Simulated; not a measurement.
In plane-wave PAW PBEsol, SiGe in the orthorhombic phase (Pmma; Si on 2e, Ge on 2f) relaxes to a = 3.920 Å, b = 3.926 Å, c = 5.534 Å. Si has 4 nearest neighbours from 2.37 Å (tetrahedral); Ge has 4 nearest neighbours from 2.40 Å (tetrahedral). Against the elements it lies at 0.013 eV/atom, with no fitted shifts.

It is gapped at this level: 0.27 eV (indirect). Gap from PBEsol with spin–orbit coupling: 0.23 eV. Electrons at the band edge weigh 0.30, 0.42, 0.62 mₑ (principal values). The hole mass is 0.058, 0.23, 2.0 mₑ (principal values).

An equation-of-state fit gives a bulk modulus of 811 kbar. The elastic constants imply a Debye temperature near 449 K. Without the LO–TO term the highest mode at Γ lies at 480 cm^-1.

The start of the workflow was typed in or built on a structure type; neither database checked (COD, Materials Project) lists it. Its standing as an ambient phase is unchecked. The PBEsol relaxation kept the symmetry of its start; of distortions, only those at the zone centre were tested. The references are the lowest solids computed at this level, not always the standard phases. Scalar-relativistic: spin–orbit coupling is off unless named, which matters more the heavier the elements.

Potentials: the earlier of the program's two PAW sets. The files were generated under PBE; for other functionals the program regenerates the frozen cores, and for LDA and PBEsol the local potential too.
